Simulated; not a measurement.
Input file for the program:

Input:
```yaml
crystal:
  lattice:
    - [4.7578124761, 0.0, 0.0]
    - [0.0, 4.7578124761, 0.0]
    - [0.0, 0.0, 4.7578124761]
  atoms:
    - { symbol: Si, position: [0.1644574943, 0.3355425057, 0.6644574943] }
    - { symbol: Si, position: [0.3355425057, 0.6644574943, 0.1644574943] }
    - { symbol: Si, position: [0.6644574943, 0.1644574943, 0.3355425057] }
    - { symbol: Si, position: [0.8355425057, 0.8355425057, 0.8355425057] }
    - { symbol: Os, position: [0.8764095116, 0.6235904884, 0.3764095116] }
    - { symbol: Os, position: [0.6235904884, 0.3764095116, 0.8764095116] }
    - { symbol: Os, position: [0.3764095116, 0.8764095116, 0.6235904884] }
    - { symbol: Os, position: [0.1235904884, 0.1235904884, 0.1235904884] }
kpoints:
  mp_grid: { grid: [6, 6, 6] }
hamiltonian:
  xc: r2scan
  pseudopotentials: { kind: paw }
scf:
  occupations: { method: gaussian, width: 0.01 }
relax:
  f_tol: 0.002
  max_steps: 60
  cell: { stress_tol: 0.015 }
output: { eigenvalues: true }
```

Output (shortened):

```
Pseudopotential: Si, paw, valence charge 4
Pseudopotential: Os, paw, valence charge 16
Functional definition: r2SCAN
Crystal: 8 atoms, lattice volume = 107.702 Å³
Basis set: ecut = 500 eV, 2777 PW (Γ), exchange–correlation on 144×144×144 points (64 copies of the dense FFT grid, shifted against one another)
Bands: 48, of which v1, the nominal top of the filled ones, is band 40 counted from 1 (39 counted from 0)
Symmetry: 12 space group operations
Space group: P213 (ITA 198), of the structure as read, at distance tolerance 4.8e-5 Å
k-points: 24 of 216 (time reversal used)
SCF iter   1: F=—  HF=-48149.638208 eV  |F-HF|=—  |Δ(HF+E_count)|=         —  Δρ=1.42e-2  dr2=1.82e-1  dr2_τ=2.39e-1  ethr=1.77e-3  ⟨swp⟩=6.5  Hψ=4543  notcnv=0
preconditioner: auto → Resta (q_TF=auto, 2.596 Å⁻¹)
SCF iter   2: F=—  HF=-48149.788583 eV  |F-HF|=—  |Δ(HF+E_count)|=   1.50e-1  Δρ=7.75e-3  dr2=3.13e-2  dr2_τ=4.80e-3  ethr=2.27e-4  ⟨swp⟩=2.0  Hψ=2028  notcnv=0  defer=72
SCF iter   3: F=—  HF=-48149.798762 eV  |F-HF|=—  |Δ(HF+E_count)|=   1.02e-2  Δρ=2.49e-3  dr2=3.58e-3  dr2_τ=7.68e-4  ethr=3.91e-5  ⟨swp⟩=2.0  Hψ=1777  notcnv=0  defer=72
SCF iter   4: F=—  HF=-48149.800666 eV  |F-HF|=—  |Δ(HF+E_count)|=   1.90e-3  Δρ=3.60e-4  dr2=8.67e-5  dr2_τ=4.96e-6  ethr=4.48e-6  ⟨swp⟩=2.0  Hψ=1776  notcnv=0  defer=72
SCF iter   5: F=—  HF=-48149.800860 eV  |F-HF|=—  |Δ(HF+E_count)|=   1.94e-4  Δρ=8.61e-5  dr2=8.38e-6  dr2_τ=1.74e-7  ethr=1.08e-7  ⟨swp⟩=2.0  Hψ=1727  notcnv=0  defer=72
SCF iter   6: F=—  HF=-48149.800875 eV  |F-HF|=—  |Δ(HF+E_count)|=   1.57e-5  Δρ=1.96e-5  dr2=2.51e-7  dr2_τ=4.17e-8  ethr=1.05e-8  ⟨swp⟩=2.0  Hψ=1656  notcnv=0  defer=72
SCF iter   7: F=-48149.800876 eV  HF=-48149.800876 eV  |F-HF|=2.50e-9  |Δ(HF+E_count)|=   1.66e-7  Δρ=2.85e-6  dr2=7.73e-9  dr2_τ=1.10e-9  ethr=1.25e-10  ⟨swp⟩=9.8  Hψ=4632  notcnv=0
SCF 1 converged in 7 iterations: F = -48149.800876 eV  dr2 = 7.73e-9
relax step   1: F+E_penalty+E_count = -48149.80087557 eV  Δ(F+E_penalty+E_count) = +0.000e0 eV  max|allowed force component| = 2.907e-4 eV/Å  Δτ_max = 0.0000 Å  P = -0.003 GPa  Ω = 107.702 Å³  (7 SCF iters, dr2 threshold 1.00e-7 eV, accepted)
Crystal: 8 atoms, lattice volume = 107.702 Å³
iter 1 solved again at ethr=6.82e-8 eV; its pass at ethr=3.10e-3 eV (dr2=5.45e-5 eV) is discarded
SCF iter   1: F=—  HF=-48149.800870 eV  |F-HF|=—  |Δ(HF+E_count)|=         —  Δρ=2.86e-6  dr2=7.78e-9  dr2_τ=1.14e-9  ethr=6.82e-8  ⟨swp⟩=3.9  Hψ=8088  notcnv=0
preconditioner: auto → Resta (q_TF=auto, 2.596 Å⁻¹)
SCF iter   2: F=—  HF=-48149.800876 eV  |F-HF|=—  |Δ(HF+E_count)|=   5.29e-6  Δρ=1.88e-6  dr2=3.24e-9  dr2_τ=1.24e-10  ethr=9.72e-12  ⟨swp⟩=2.7  Hψ=2377  notcnv=0
SCF iter   3: F=—  HF=-48149.800876 eV  |F-HF|=—  |Δ(HF+E_count)|=   1.96e-9  Δρ=5.60e-7  dr2=4.96e-10  dr2_τ=1.35e-10  ethr=4.05e-12  ⟨swp⟩=2.0  Hψ=1656  notcnv=0
SCF iter   4: F=—  HF=-48149.800876 eV  |F-HF|=—  |Δ(HF+E_count)|=  1.38e-10  Δρ=1.92e-7  dr2=2.45e-11  dr2_τ=1.05e-12  ethr=1.00e-12  ⟨swp⟩=2.0  Hψ=1718  notcnv=0
SCF iter   5: F=-48149.800876 eV  HF=-48149.800876 eV  |F-HF|=1.46e-11  |Δ(HF+E_count)|=  5.09e-11  Δρ=4.64e-8  dr2=1.97e-12  dr2_τ=1.42e-13  ethr=1.00e-12  ⟨swp⟩=5.9  Hψ=4832  notcnv=0
SCF 2 converged in 5 iterations: F = -48149.800876 eV  dr2 = 1.97e-12
relax step   2: F+E_penalty+E_count = -48149.80087557 eV  Δ(F+E_penalty+E_count) = -1.804e-9 eV  max|allowed force component| = 2.918e-4 eV/Å  Δτ_max = 0.0000 Å  P = -0.003 GPa  Ω = 107.702 Å³  stress off target by 3.02e-3 GPa  SCF on the basis re-selected at …
basis re-selected at this cell: Δ(F+E_penalty+E_count) = -1.804e-9 eV, ΔP =  0.000 GPa vs the last step
the relaxation is at rest under the 12 symmetry operations that the run kept from its start: a minimum is not shown …
SCF converged after 5 iterations
Stability not checked: this state was not tested for a lower state beside it, because too few of the mixer's solves of this state at the end of the SCF gave a …
Free energy (F): -48149.800876 eV
Harris-Foulkes:  -48149.800876 eV  (|F-HF|=1.46e-11)
Internal energy: -48149.800876 eV  (E = F + TS)
E sigma→0 (E₀):  -48149.800876 eV
Fermi energy:    19.448752 eV
--- Per-component energies (eV) ---
  E_band       = -538.786391
  E_kinetic    = 2445.791536
  E_local      = -5063.124417  (includes V_loc(G=0)·N_el)
  E_nonlocal   = 88.098446
  E_hartree    = 2130.738920
  E_xc         = -1228.889634
  E_vxc        = -1473.635065  (∫ρ·V_xc dr)
  E_paw        = -38236.441865  (= ΣΔE_a)
  E_vpaw       = -880.626350  (= ΣTr[D̂ρ^β])
  E_aug_tail   = -0.000606  (compensation charges beyond the density's cutoff)
  E_vtau       = 83.232207  (kinetic-family band-sum trace: ∫τ·v_τ [+ j·A + Jᵃ·Aᵃ] dr)
  E_ewald      = -8284.127472
  E_core_change = -1.845783  (= ΣΔE_core)
  E_smearing   =  0.000000  (= −TS)
  E_closure    =  0.000000  (closes the sum)
  Σ components = -48149.800876   (vs F -48149.800876, Δ=0.00e0)
  [band-id]    e_kinetic+e_local+e_nonlocal+2·e_hartree+e_vxc+e_vpaw+e_augmentation_tail+e_vtau = -538.786409   (vs E_band -538.786391, Δ=-1.74e-5)
--- Forces (eV/Å), atoms counted from 1 ---
  atom   1  Si    -0.00020765     0.00020765    -0.00020765
  atom   2  Si     0.00020765    -0.00020765    -0.00020765
  atom   3  Si    -0.00020765    -0.00020765     0.00020765
  atom   4  Si     0.00020765     0.00020765     0.00020765
  atom   5  Os    -0.00029178     0.00029178    -0.00029178
  atom   6  Os     0.00029178    -0.00029178    -0.00029178
  atom   7  Os    -0.00029178    -0.00029178     0.00029178
  atom   8  Os     0.00029178     0.00029178     0.00029178
  max |Σ_I F_I| component: 1.88e-16 eV/Å
--- Stress (GPa, compression-positive) ---
       -0.003024       0.000000       0.000000
        0.000000      -0.003024       0.000000
        0.000000       0.000000      -0.003024
  P = ⅓ Tr σ = -0.0030 GPa (-0.030 kbar)
--- Band table (eV; the first three rows and the last of 24) ---
  k-point 0: bands = ["-68.9361", "-68.9074", "-68.9074", "-68.9074", "-28.0266", "-28.0266", "-28.0266", "-27.8650", "-27.8650", "-27.8650", "-27.8384", "-27.6978", "-27.6978", "-27.6299", "-27.6299", "-27.6299", "5.0206", "9.8717", "9.8717", "9.8717", …
  k-point 1: bands = ["-68.9347", "-68.9121", "-68.9069", "-68.9047", "-28.0493", "-28.0315", "-27.9931", "-27.8967", "-27.8775", "-27.8455", "-27.8204", "-27.6955", "-27.6868", "-27.6383", "-27.6377", "-27.6269", "5.2479", "9.1577", "9.8842", "10.3030", …
  k-point 2: bands = ["-68.9306", "-68.9181", "-68.9058", "-68.9039", "-28.0582", "-28.0431", "-27.9562", "-27.9085", "-27.9027", "-27.8662", "-27.7702", "-27.6960", "-27.6643", "-27.6561", "-27.6481", "-27.6310", "5.9056", "8.0951", "9.9540", "10.3641", …
  k-point 23: bands = ["-68.9146", "-68.9146", "-68.9146", "-68.9146", "-28.0114", "-28.0114", "-28.0114", "-28.0114", "-27.8129", "-27.8129", "-27.8129", "-27.8129", "-27.6272", "-27.6272", "-27.6272", "-27.6272", "9.1392", "9.1392", "9.1392", "9.1392", …
--- Relaxed structure (1 steps of the walk, 1 accepted, 1 SCFs on fresh bases) ---
  F+E_penalty+E_count = -48149.80087557 eV   max|allowed force component| = 2.918e-4 eV/Å   (the final SCF, on the basis selected at the relaxed cell)
  cell:  # Å, volume = 107.7016 Å³
    - [4.7578124761, 0.0, 0.0]
    - [0.0, 4.7578124761, 0.0]
    - [0.0, 0.0, 4.7578124761]
  atoms:
    - { symbol: Si, position: [0.1644574943, 0.3355425057, 0.6644574943] }
    - { symbol: Si, position: [0.3355425057, 0.6644574943, 0.1644574943] }
    - { symbol: Si, position: [0.6644574943, 0.1644574943, 0.3355425057] }
    - { symbol: Si, position: [0.8355425057000001, 0.8355425057000001, 0.8355425057000001] }
    - { symbol: Os, position: [0.8764095116000001, 0.6235904884000001, 0.3764095116000001] }
    - { symbol: Os, position: [0.6235904884000001, 0.3764095116000001, 0.8764095116000001] }
    - { symbol: Os, position: [0.3764095116000001, 0.8764095116000001, 0.6235904884000001] }
    - { symbol: Os, position: [0.1235904884, 0.1235904884, 0.1235904884] }
```

Cost: very roughly 50 core-seconds on shared cores.

Space group P2_13. The workflow started from a Materials Project entry (that database holds measured and hypothetical structures alike); the Crystallography Open Database files this formula in space group No. 198, but the cells were not matched. Its standing as an ambient phase is unchecked. The r²SCAN relaxation kept the symmetry of its start; its stability against distortions is not shown here. No spin polarisation was allowed. Spin–orbit coupling is left out wherever it is not named.

Potentials: the later of the program's two PAW sets.

The program is a plane-wave DFT code.
